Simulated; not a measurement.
Relaxed-ion elastic tensor of ZnO (wurtzite, P6_3mc) in GPa (Voigt order), PBEsol in a plane-wave PAW code; density 5.73 g/cm³, 11.79 Å³ per atom.

|  | 1 | 2 | 3 | 4 | 5 | 6 |
|---|---|---|---|---|---|---|
| 1 | 202 | 124 | 109 | 0.0 | 0.0 | 0.0 |
| 2 | 124 | 202 | 109 | 0.0 | 0.0 | 0.0 |
| 3 | 109 | 109 | 216 | 0.0 | 0.0 | 0.0 |
| 4 | 0.0 | 0.0 | 0.0 | 36.1 | 0.0 | 0.0 |
| 5 | 0.0 | 0.0 | 0.0 | 0.0 | 36.1 | 0.0 |
| 6 | 0.0 | 0.0 | 0.0 | 0.0 | 0.0 | 39.2 |

Is the crystal mechanically stable?

Yes: the smallest eigenvalue of C is 36.1 GPa.

Work out the Voigt, Reuss and Hill averages.

K_V = 145, K_R = 145, K_H = 145; G_V = 40.8, G_R = 39.9, G_H = 40.4 GPa.

Give Young's modulus, Poisson's ratio, Pugh's ratio and the universal anisotropy index.

E = 9KG/(3K + G) = 111 GPa; ν = 0.37; K/G = 3.59 (ductile by the Pugh limit of 1.75); A_U = 5G_V/G_R + K_V/K_R − 6 = 0.11.

Estimate the sound speeds and the Debye temperature.

v_l = √((K + 4G/3)/ρ) = 5890 m/s, v_t = √(G/ρ) = 2650 m/s, mean 2990 m/s; Θ = (h/k)(3n/4πV)^(1/3) v_m = 391 K.

Solve the Christoffel equation for the three sound speeds along x, y, z.

Eigenvalues of C_ijkl n_j n_l equal ρv² (piezoelectric stiffening left out). In km/s, slowest first: x 2.51, 2.61, 5.94; y 2.51, 2.61, 5.94; z 2.51, 2.51, 6.13.

How much does each axis shrink under pressure?

Linear compressibilities β_i = Σ_j S_ij (j = 1 to 3): x 2.3, y 2.3, z 2.3 per TPa.

The PBEsol relaxation kept the symmetry of its start.

Potentials: the earlier of the program's two PAW sets. The files were generated under PBE; for other functionals the program regenerates the frozen cores, and for LDA and PBEsol the local potential too.
